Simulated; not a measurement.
O: energy from the work of forces and stress

```
CELL_PARAMETERS angstrom
4.70600 0.00000 0.00000
0.00000 4.70600 0.00000
0.00000 0.00000 4.98887
ATOMIC_POSITIONS crystal
O 0.59557 0.26497 0.50712
O 0.40443 0.73503 0.00712
O 0.76497 0.90443 0.25712
O 0.23503 0.09557 0.75712
O 0.73503 0.40443 0.99288
O 0.26497 0.59557 0.49288
O 0.90443 0.76497 0.74288
O 0.09557 0.23503 0.24288
O 0.96935 0.03065 0.75000
O 0.03065 0.96935 0.25000
O 0.53065 0.53065 0.50000
O 0.46935 0.46935 0.00000
```

Theory: DFT PBEsol, scalar-relativistic, plane waves, PAW.

Cutoff 420 eV; k points 6×6×6 on the computed 12-atom cell (Γ-centred); Gaussian smearing, width 0.02 eV; no spin polarisation.

At the start the stress (GPa, compression positive, xx yy zz yz xz xy) is 8.40 8.40 23.31 0.00 0.00 0.00 and the forces (eV/Å) are O1 (-0.40, 0.83, 0.07); O2 (0.40, -0.83, 0.07); O3 (0.83, 0.40, 0.07); O4 (-0.83, -0.40, 0.07); O5 (-0.83, 0.40, -0.07); O6 (0.83, -0.40, -0.07); O7 (0.40, 0.83, -0.07); O8 (-0.40, -0.83, -0.07); O9 (0.63, -0.63, 0.00); O10 (-0.63, 0.63, 0.00); O11 (-0.63, -0.63, 0.00); O12 (0.63, 0.63, 0.00). Each variant moves atoms by u and then strains the cell by ε, so an atom ends at (r + u)(1 + ε); shears are tensor components, each standing twice in ε. The starting volume is 110.49 Å³.

Variant 1: strain (xx yy zz yz xz xy, %) -1.68 -1.68 1.32 0.00 0.00 0.00, moves (Å) O1 (0.016, -0.093, -0.059); O2 (-0.016, 0.093, -0.059); O3 (-0.093, -0.016, -0.059); O4 (0.093, 0.016, -0.059); O5 (0.093, -0.016, 0.059); O6 (-0.093, 0.016, 0.059); O7 (-0.016, -0.093, 0.059); O8 (0.016, 0.093, 0.059); O9 (0.051, -0.051, 0.000); O10 (-0.051, 0.051, 0.000); O11 (-0.051, -0.051, 0.000); O12 (0.051, 0.051, 0.000). There the stress is 1.39 1.39 23.83 0.00 0.00 0.00 GPa and the forces (eV/Å) are O1 (-1.42, 2.02, 0.34); O2 (1.42, -2.02, 0.34); O3 (2.02, 1.42, 0.34); O4 (-2.02, -1.42, 0.34); O5 (-2.02, 1.42, -0.34); O6 (2.02, -1.42, -0.34); O7 (1.42, 2.02, -0.34); O8 (-1.42, -2.02, -0.34); O9 (0.45, -0.45, 0.00); O10 (-0.45, 0.45, 0.00); O11 (-0.45, -0.45, 0.00); O12 (0.45, 0.45, 0.00).

Variant 2: no strain, moves (Å) O3 (0.000, 0.225, 0.000). There the stress is 12.78 10.23 23.50 0.09 -0.29 3.92 GPa and the forces (eV/Å) are O1 (-0.48, 0.83, 0.40); O2 (0.51, -0.88, 0.16); O3 (-1.12, -2.38, -0.15); O4 (-0.83, -0.39, 0.08); O5 (-0.65, 0.63, -0.08); O6 (0.82, -0.42, -0.13); O7 (0.35, 0.80, -0.03); O8 (1.70, -0.17, -0.17); O9 (0.62, -0.61, 0.00); O10 (-0.91, 2.17, 0.11); O11 (-0.45, -0.25, -0.15); O12 (0.43, 0.67, -0.02).

Variant 3: strain (xx yy zz yz xz xy, %) 0.00 -0.05 0.77 1.00 0.24 -0.06, moves (Å) O1 (0.087, -0.004, 0.000); O2 (-0.008, -0.095, -0.037); O3 (-0.003, 0.019, -0.006); O4 (-0.026, -0.016, 0.009); O5 (-0.056, -0.008, -0.010); O6 (-0.007, 0.060, -0.013); O7 (-0.044, -0.004, 0.039); O8 (-0.025, 0.016, -0.057); O9 (0.049, -0.027, 0.032); O10 (0.040, 0.007, 0.006); O11 (-0.025, 0.037, 0.026); O12 (0.018, 0.014, 0.012). There the stress is 16.39 15.31 22.13 -0.96 -0.30 -0.28 GPa and the forces (eV/Å) are O1 (-1.72, 1.87, 0.04); O2 (-0.60, 4.29, 0.38); O3 (1.52, -0.03, 0.08); O4 (2.00, -0.20, -0.07); O5 (2.47, -0.23, -0.21); O6 (0.97, -1.45, 0.01); O7 (1.11, 0.14, -0.34); O8 (0.40, -1.10, 0.35); O9 (-2.78, 0.24, -0.02); O10 (-2.08, 1.38, -0.20); O11 (0.39, -0.89, -0.04); O12 (-1.70, -4.02, 0.01).

Variant 4: strain (xx yy zz yz xz xy, %) 2.54 -0.01 3.44 -0.26 0.00 0.00, moves (Å) O1 (-0.017, -0.004, -0.014); O2 (0.108, 0.105, -0.102); O3 (-0.038, -0.025, -0.055); O4 (-0.006, -0.111, -0.059); O5 (-0.006, 0.111, 0.059); O6 (-0.038, 0.025, 0.055); O7 (0.108, -0.105, 0.102); O8 (-0.017, 0.004, 0.014); O9 (-0.096, -0.136, 0.137); O10 (0.049, -0.177, 0.002); O11 (0.049, 0.177, -0.002); O12 (-0.096, 0.136, -0.137). There the stress is -12.30 -1.82 17.06 -0.30 0.00 0.00 GPa and the forces (eV/Å) are O1 (0.06, 3.73, -0.01); O2 (-1.23, 0.95, 0.25); O3 (3.68, 0.27, 0.49); O4 (-2.25, 0.79, 0.35); O5 (-2.25, -0.79, -0.35); O6 (3.68, -0.27, -0.49); O7 (-1.23, -0.95, -0.25); O8 (0.06, -3.73, 0.01); O9 (3.49, 0.52, -0.86); O10 (-3.75, 4.53, -0.13); O11 (-3.75, -4.53, 0.13); O12 (3.49, -0.52, 0.86).

Problem. Estimate each change of free energy from forces and stresses by the trapezoid rule along the path (r + tu)(1 + tε), t from 0 to 1, and compare with the computed change.

Solution. The derivative of the energy along the path is −F·u(1 + tε) for the atoms and −V σ(1 + tε)⁻¹ : ε for the cell, with F, σ and V taken at t (σ positive in compression; 1 eV/Å³ = 160.2 GPa). Averaging t = 0 and t = 1 gives, in meV per atom:
```json
{"variant": "1", "work on atoms": "87.0", "work on cell": "-8.1", "sum": "79.0", "computed": "79.9"}
{"variant": "2", "work on atoms": "18.6", "work on cell": "0.0", "sum": "18.6", "computed": "18.4"}
{"variant": "3", "work on atoms": "50.8", "work on cell": "-9.0", "sum": "41.8", "computed": "38.9"}
{"variant": "4", "work on atoms": "170.5", "work on cell": "-37.1", "sum": "133.4", "computed": "151.5"}
```

The rule is exact for a quadratic energy surface and overshoots a term ct³ by c/2, so the difference between the last two columns measures the net anharmonic part along the path (terms of opposite sign can cancel, and the finite basis adds a little): 1 to 12 % here.

Each cell of O holds molecules, and where no dispersion correction was added their binding is poorly described.

Cost: 5 runs of about 8.7 core-minutes in all, on Arm Neoverse N1 (shared hosts).